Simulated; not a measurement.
**ZnSe2: balancing the decomposition**

Computed with an electronic-structure code, DFT PBE, scalar-relativistic, plane waves, PAW. Settings: cutoff 420 eV, Γ-centred meshes spaced at most about 0.3 Å⁻¹, and about 0.25 Å⁻¹ or finer for metals (2π included), Gaussian smearing. No spin polarisation.

Energies over the elements count from the elements' standard structures at the same level, with no fitted energy shifts.

Temperature and zero-point effects are left out. No dispersion correction is applied, so the spacing and binding between layers, chains or molecules are poorly described (ZnSe2 I4/mmm). The reference form of Se is held partly by dispersion forces, which this level lacks.

A trial structure of ZnSe2 (reached from: SrO2 type (I4/mmm); relaxed: space group I4/mmm (No. 139), a = 3.627 Å, c = 9.845 Å) has a formation energy of 0.118 eV/atom. It holds Se–Se pairs (shortest 2.46 Å). At its composition the lowest mixture among the elements and 2 reference phases computed alike (others may be missing) consists of these:

```json
{"phase": "Se (solid)", "source": "element", "ΔE_f (eV/atom)": "0.000"}
{"phase": "ZnSe (F-43m)", "source": "Materials Project", "ΔE_f (eV/atom)": "-0.713"}
```

**Question.** Write the balanced decomposition and find its energy per atom, per formula unit and per mole of formula units.

**Answer.** Balancing Zn and Se gives ZnSe2 → Se + ZnSe. The left side holds 3 atoms, and the products take 1/3 (Se) and 2/3 (ZnSe) of them. The mixture therefore lies at 1/3 × (0.000) + 2/3 × (-0.713) = -0.475 eV/atom. The reaction energy is -0.475 − (0.118) = -0.593 eV/atom. Times 3 atoms that is -1.779 eV per ZnSe2, and times 96.485 it is -172 kJ per mole of ZnSe2. Decomposition is downhill, so the trial structure is unstable against this mixture.
